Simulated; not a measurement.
Input:

Input:
```yaml
crystal:
  lattice:
    - [3.646075201, 0.0, 0.0]
    - [-1.8230376005, 3.1263304438, 0.0]
    - [0.0, 0.0, 30.0]
  periodic: [true, true, false]
  atoms:
    - { symbol: F, position: [0.6666666667, 0.3333333333, 0.4681404617] }
    - { symbol: Ca, position: [0.0, 0.0, 0.5] }
    - { symbol: F, position: [0.3333333333, 0.6666666667, 0.5318595383] }
kpoints:
  mp_grid: { grid: [12, 12, 1] }
basis: { xc_grid: 2 }
hamiltonian:
  xc: pbe
  pseudopotentials: { kind: paw }
scf:
  occupations: { method: gaussian, width: 0.005 }
relax:
  f_tol: 0.005
  max_steps: 150
output:
  eigenvalues: true
  stress: true
  write_potential: true
  volumetric_format: []
```

Output (shortened):

```
WARN output.stress: scf.convergence.dr2_threshold = 2.5e-8 eV (the default of a walk held to its f_tol) is looser than the 3e-10 eV advised for a printed …
Pseudopotential: F, paw, valence charge 7
Pseudopotential: Ca, paw, valence charge 10
Functional definition: PBE
Crystal: 3 atoms, lattice volume = 341.965 Å³
Basis set: ecut = 420 eV, 6605 PW (Γ), exchange–correlation on 50×50×432 points (8 copies of the dense FFT grid, shifted against one another)
Bands: 16, of which v1, the nominal top of the filled ones, is band 12 counted from 1 (11 counted from 0)
Symmetry: 4 space group operations
Space group: C2/m (ITA 12), of the structure as read, at distance tolerance 7.0e-5 Å
k-points: 43 of 144
SCF iter   1: F=—  HF=-3439.403010 eV  |F-HF|=—  |Δ(HF+E_count)|=         —  Δρ=6.77e-4  dr2=4.26e-3  ethr=1.77e-3  ⟨swp⟩=16.8  Hψ=7463  notcnv=0
preconditioner: auto → none
SCF iter   2: F=—  HF=-3439.404228 eV  |F-HF|=—  |Δ(HF+E_count)|=   1.22e-3  Δρ=8.43e-4  dr2=1.97e-3  ethr=1.77e-5  ⟨swp⟩=5.2  Hψ=2291  notcnv=0
SCF iter   3: F=—  HF=-3439.403990 eV  |F-HF|=—  |Δ(HF+E_count)|=   2.38e-4  Δρ=2.10e-4  dr2=1.71e-4  ethr=8.22e-6  ⟨swp⟩=3.8  Hψ=1393  notcnv=0  defer=3
SCF iter   4: F=—  HF=-3439.404294 eV  |F-HF|=—  |Δ(HF+E_count)|=   3.03e-4  Δρ=1.08e-4  dr2=4.12e-5  ethr=7.14e-7  ⟨swp⟩=5.3  Hψ=1603  notcnv=0  defer=2
SCF iter   5: F=—  HF=-3439.404409 eV  |F-HF|=—  |Δ(HF+E_count)|=   1.15e-4  Δρ=1.16e-5  dr2=6.34e-7  ethr=1.72e-7  ⟨swp⟩=5.5  Hψ=1644  notcnv=0  defer=2
iter 6 did not close the SCF: its close was put off until two iterations running show no level that it waits for move by more than its bar …
SCF iter   6: F=-3439.404415 eV  HF=-3439.404415 eV  |F-HF|=4.38e-8  |Δ(HF+E_count)|=   5.99e-6  Δρ=2.41e-6  dr2=7.81e-9  ethr=2.60e-9  ⟨swp⟩=22.9  Hψ=7770  notcnv=0
iter 7 did not close the SCF: its close was put off until two iterations running show no level that it waits for move by more than its bar …
SCF iter   7: F=-3439.404415 eV  HF=-3439.404415 eV  |F-HF|=9.28e-11  |Δ(HF+E_count)|=   4.53e-8  Δρ=3.46e-7  dr2=1.95e-10  ethr=3.25e-11  ⟨swp⟩=9.4  Hψ=5046  notcnv=0
SCF iter   8: F=-3439.404415 eV  HF=-3439.404415 eV  |F-HF|=1.18e-11  |Δ(HF+E_count)|=    0.00e0  Δρ=1.36e-7  dr2=3.15e-11  ethr=1.00e-12  ⟨swp⟩=6.4  Hψ=3770  notcnv=0
the search or the solves at the SCF's close seem to have found levels that the self-consistency loop had missed (the run counts 1) …
SCF 1 converged in 8 iterations: F = -3439.404415 eV  dr2 = 3.15e-11
relax step   1: F+E_penalty+E_count = -3439.40441520 eV  Δ(F+E_penalty+E_count) = +0.000e0 eV  max|allowed force component| = 4.982e-2 eV/Å  Δτ_max = 0.0000 Å  (8 SCF iters, dr2 threshold 6.25e-7 eV, accepted)
Crystal: 3 atoms, lattice volume = 341.965 Å³
iter 1 solved again at ethr=3.64e-6 eV; its pass at ethr=3.10e-3 eV (dr2=8.75e-4 eV) is discarded
SCF iter   1: F=—  HF=-3439.405200 eV  |F-HF|=—  |Δ(HF+E_count)|=         —  Δρ=3.71e-4  dr2=8.63e-4  ethr=3.64e-6  ⟨swp⟩=3.7  Hψ=2992  notcnv=0
preconditioner: auto → none
SCF iter   2: F=—  HF=-3439.404812 eV  |F-HF|=—  |Δ(HF+E_count)|=   3.88e-4  Δρ=9.87e-5  dr2=3.94e-5  ethr=3.59e-6  ⟨swp⟩=4.0  Hψ=1344  notcnv=0  defer=2
SCF iter   3: F=—  HF=-3439.404868 eV  |F-HF|=—  |Δ(HF+E_count)|=   5.60e-5  Δρ=3.55e-5  dr2=1.69e-6  ethr=1.64e-7  ⟨swp⟩=3.3  Hψ=1514  notcnv=0  defer=2
SCF iter   4: F=—  HF=-3439.404869 eV  |F-HF|=—  |Δ(HF+E_count)|=   5.75e-7  Δρ=2.09e-5  dr2=8.97e-7  ethr=6.46e-10  ⟨swp⟩=18.2  Hψ=7234  notcnv=0
SCF iter   5: F=-3439.404869 eV  HF=-3439.404869 eV  |F-HF|=2.09e-8  |Δ(HF+E_count)|=   8.86e-8  Δρ=2.79e-6  dr2=1.27e-8  ethr=6.46e-10  ⟨swp⟩=10.1  Hψ=5749  notcnv=0
SCF 2 converged in 5 iterations: F = -3439.404869 eV  dr2 = 1.27e-8
relax step   2: F+E_penalty+E_count = -3439.40486878 eV  Δ(F+E_penalty+E_count) = -4.536e-4 eV  max|allowed force component| = 1.152e-2 eV/Å  Δτ_max = 0.0109 Å  (5 SCF iters, dr2 threshold 1.55e-7 eV, accepted)
Crystal: 3 atoms, lattice volume = 341.965 Å³
SCF iter   1: F=—  HF=-3439.404838 eV  |F-HF|=—  |Δ(HF+E_count)|=         —  Δρ=6.49e-5  dr2=2.71e-5  ethr=1.11e-6  ⟨swp⟩=3.0  Hψ=1902  notcnv=0
preconditioner: auto → none
SCF iter   2: F=—  HF=-3439.404814 eV  |F-HF|=—  |Δ(HF+E_count)|=   2.43e-5  Δρ=1.72e-5  dr2=1.24e-6  ethr=1.13e-7  ⟨swp⟩=2.4  Hψ=1431  notcnv=0  defer=1
SCF iter   3: F=—  HF=-3439.404894 eV  |F-HF|=—  |Δ(HF+E_count)|=   8.04e-5  Δρ=5.80e-6  dr2=4.43e-8  ethr=5.18e-9  ⟨swp⟩=2.9  Hψ=1364  notcnv=0
SCF iter   4: F=—  HF=-3439.404894 eV  |F-HF|=—  |Δ(HF+E_count)|=   5.76e-8  Δρ=4.28e-6  dr2=4.07e-8  ethr=1.04e-10  ⟨swp⟩=15.3  Hψ=6431  notcnv=0
iter 5 did not close the SCF: its close was put off until two iterations running show no level that it waits for move by more than its bar …
SCF iter   5: F=-3439.404894 eV  HF=-3439.404894 eV  |F-HF|=1.64e-10  |Δ(HF+E_count)|=   6.16e-9  Δρ=4.74e-7  dr2=4.27e-10  ethr=1.04e-10  ⟨swp⟩=8.0  Hψ=4688  notcnv=0
SCF iter   6: F=-3439.404894 eV  HF=-3439.404894 eV  |F-HF|=3.91e-11  |Δ(HF+E_count)|=  1.84e-10  Δρ=1.53e-7  dr2=3.27e-11  ethr=1.78e-12  ⟨swp⟩=6.3  Hψ=4070  notcnv=0
SCF 3 converged in 6 iterations: F = -3439.404894 eV  dr2 = 3.27e-11
relax step   3: F+E_penalty+E_count = -3439.40489448 eV  Δ(F+E_penalty+E_count) = -2.569e-5 eV  max|allowed force component| = 3.323e-3 eV/Å  Δτ_max = 0.0019 Å  (6 SCF iters, accepted)
WARN: The output density's exchange-correlation potential varies sharply where the density is thin …
the relaxation is at rest under the 4 symmetry operations that the run kept from its start: a minimum is not shown …
SCF converged after 6 iterations
Free energy (F): -3439.404894 eV
Harris-Foulkes:  -3439.404894 eV  (|F-HF|=3.91e-11)
Internal energy: -3439.404894 eV  (E = F + TS)
E sigma→0 (E₀):  -3439.404894 eV
Fermi energy:    -5.230314 eV
--- Per-component energies (eV) ---
  E_band       = -468.295766
  E_kinetic    = 692.487479
  E_local      = -31743.250415  (includes V_loc(G=0)·N_el)
  E_nonlocal   = 210.015708
  E_hartree    = 15473.403195
  E_xc         = -298.465717
  E_vxc        = -377.784522  (∫ρ·V_xc dr)
  E_paw        = -1259.347494  (= ΣΔE_a)
  E_vpaw       = -196.574514  (= ΣTr[D̂ρ^β])
  E_aug_tail   = 0.004117  (compensation charges beyond the density's cutoff)
  E_ewald      = 13485.748232
  E_smearing   =  0.000000  (= −TS)
  E_closure    = 0.000000  (closes the sum)
  Σ components = -3439.404894   (vs F -3439.404894, Δ=0.00e0)
  [band-id]    e_kinetic+e_local+e_nonlocal+2·e_hartree+e_vxc+e_vpaw+e_augmentation_tail = -468.295756   (vs E_band -468.295766, Δ=1.05e-5)
--- Forces (eV/Å), atoms counted from 1 ---
  atom   1  F      0.00000000    -0.00332328    -0.00059559
  atom   2  Ca     0.00000000     0.00000000     0.00000000
  atom   3  F      0.00000000     0.00332328     0.00059559
  max |Σ_I F_I| component: 4.34e-19 eV/Å
--- 2D stress c σ (N/m, compression-positive) ---
       -0.479905       0.000000       0.000000
        0.000000      -0.110954       0.000000
        0.000000       0.000000       0.000000
  P = ½ c Tr σ = -0.2954 N/m
--- Band table (eV; the first three rows and the last of 43) ---
  k-point 0: bands = ["-44.7343", "-28.0575", "-27.9847", "-25.6217", "-25.6212", "-25.3503", "-10.0500", "-10.0398", "-9.8618", "-8.9255", "-8.9219", "-8.8989", "-1.7216 (-1.7216°)", "-0.6804 (-0.6806°)", "0.1698", "0.3067"]
  k-point 1: bands = ["-44.7315", "-28.0439", "-28.0318", "-25.6270", "-25.5720", "-25.3762", "-10.0334", "-10.0220", "-9.8532", "-8.9585", "-8.9429", "-8.8913", "-1.5856 (-1.5856°)", "-0.6035 (-0.6036°)", "0.2772", "0.3906"]
  k-point 2: bands = ["-44.7235", "-28.1515", "-28.0055", "-25.6427", "-25.4910", "-25.4022", "-10.0111", "-9.9432", "-9.8475", "-9.0776", "-9.0020", "-8.8210", "-1.2158 (-1.2158°)", "-0.3870 (-0.3871°)", "0.4052", "0.5932"]
  k-point 42: bands = ["-44.6924", "-28.3994", "-28.0566", "-25.7977", "-25.4365", "-25.1583", "-10.0427", "-9.8122", "-9.7158", "-9.1490", "-9.0951", "-8.7996", "0.0799", "0.1770", "0.7610", "1.5298"]
  ° read free of the cell's end (the report's vacuum.weakly_bound_levels)
--- Relaxed structure (3 steps of the walk, 3 accepted, 0 SCFs on fresh bases) ---
  F+E_penalty+E_count = -3439.40489448 eV   max|allowed force component| = 3.323e-3 eV/Å
  cell:  # Å, volume = 341.9651 Å³
    - [3.646075201, 0.0, 0.0]
    - [-1.8230376005, 3.1263304438, 0.0]
    - [0.0, 0.0, 30.0]
  atoms:
    - { symbol: F, position: [0.6662790150421205, 0.33255803008424084, 0.46843363798124393] }
    - { symbol: Ca, position: [0.0, 0.0, 0.5] }
    - { symbol: F, position: [0.3337209849578795, 0.6674419699157591, 0.5315663620187561] }
```

Cost: very roughly 50 core-seconds on shared cores.

This run is a variant of the relaxed cell: strain +1 % along x, +0 % along y, atoms relaxed.

The layer was typed in or built on a layer type; whether it exists free-standing was not checked. The strained cell keeps its size and symmetry.

Potentials: the later of the program's two PAW sets.

The program is a plane-wave DFT code.
